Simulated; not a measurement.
# Layers for a solidly mounted resonator

Screening note. An acoustic mirror alternates quarter-wave layers of high and low impedance; the larger the ratio, the fewer layers.

The yardstick is bcc W. Each row is paired with the reference. Frequency 3.5 GHz, 4 pairs, polycrystalline averages.

Data:

Levels of theory: density: r²SCAN, relaxed cell; longitudinal speed: r²SCAN, elastic tensor, Hill average. The D4 dispersion term is added in values of the rows dhcp Rh.

Working rules: Z = ρ v_l; layer = v_l/4f; ratio = larger Z over smaller Z; isolation ≈ 20 × 4 × log₁₀(ratio), up to a constant set by the substrate.

```
crystal             density (g/cm³)  v_l (km/s)  impedance (MRayl)  quarter wave (nm)  impedance ratio  isolation (dB)
------------------  ---------------  ----------  -----------------  -----------------  ---------------  --------------
TiC (rock salt)                4.91       10.29              50.52                735            2.007              24
TiPt3 (Cu3Au type)            17.44        4.88              85.11                349            1.191               6
TiCo (CsCl type)               6.64        6.47              42.96                462            2.360              30
hcp Hf                        13.26        3.78              50.12                270            2.023              24
TiO2 (Pbca)                    4.12        9.03              37.20                645            2.725              35
bcc W, reference              19.20        5.28             101.38                377            1.000               0
ScAl3 (Cu3Au type)             3.07        8.09              24.84                578            4.081              49
hcp Zr                         6.44        4.73              30.46                338            3.328              42
NiAl (CsCl type)               6.06        6.90              41.81                493            2.425              31
TiN (rock salt)                5.42       10.21              55.34                729            1.832              21
hcp Ti                         4.59        6.25              28.69                446            3.534              44
dhcp Rh                       12.55        6.21              77.94                444            1.301               9
```

Runs started from generated or typed cells of the structure named: TiC; hcp Hf; TiO2; bcc W; ScAl3; hcp Zr; NiAl; TiN; hcp Ti. No claim is made that these are known or stable phases: dhcp Rh. Over 15 meV/atom above the lowest phase of their formula at hand: hcp Ti (17 meV/atom, r²SCAN), dhcp Rh (23 meV/atom, r²SCAN+D4). Magnetic states: TiCo ferrimagnetic, the lowest of the collinear orders tried with r²SCAN; real TiCo is a paramagnet without ordered moments, so its row describes a state that the functional favours wrongly. Functionals of the SCAN family are commonly reported to give itinerant 3d magnets too large moments and volumes. Run without spin polarisation: NiAl. Spin–orbit coupling is left out unless named.

Worked example:

The steps for hcp Ti:

- Z = 4.59 × 6.25 = 28.69 MRayl
- quarter wave: 6.25 km/s/(4 × 3.5 GHz) = 446 nm
- impedance ratio: larger of 28.69/101.38 and its inverse = 3.534
- isolation: 20 × 4 × log₁₀(3.534) = 44 dB

The steps for bcc W:

1. Z = 19.20 × 5.28 = 101.38 MRayl
2. quarter wave: 5.28 km/s/(4 × 3.5 GHz) = 377 nm

Result:

By impedance ratio (highest first): ScAl3 (4.081 ± 0.13), hcp Ti (3.534 ± 0.11), hcp Zr (3.328 ± 0.11), TiO2 (2.725 ± 0.086), NiAl (2.425 ± 0.077) ≈ TiCo (2.360 ± 0.075), hcp Hf (2.023 ± 0.064) ≈ TiC (2.007 ± 0.063), TiN (1.832 ± 0.058), dhcp Rh (1.301 ± 0.041), TiPt3 (1.191 ± 0.038). The ± follows from allowances picked for this note (density 1 %, longitudinal speed 3 %), carried to first order and added in quadrature, each row's own inputs moving alone; ≈ joins neighbours closer than their two ± added in quadrature.

Caveats:

Sputtered films are textured or amorphous and softer than these crystals; shear waves need a mirror of their own. Where several phases of a formula are at hand, those over 0.1 eV/atom above the lowest were not drawn (by r²SCAN where it compared them, else by the largest value; a layered or molecular lowest phase counts only with a dispersion term); other phases could lie lower still. Rows are a sample by related chemistry or structure, familiar materials first, kept where one row at least reaches a ratio of 2.5. Limits of the draw: impedance over 8 MRayl; for moduli and speeds, an anisotropy index under 2.5, no layered crystals; no unfamiliar magnets, and cubic perovskites only if shown or known to be stable. As a rule kept out of such tables: 4f compounds, open-shell compounds run without a Hubbard term, cells found unstable in the tests at hand, cells close to a higher symmetry, and runs set to a pressure or over 12 % in volume from the crystal's fullest run.
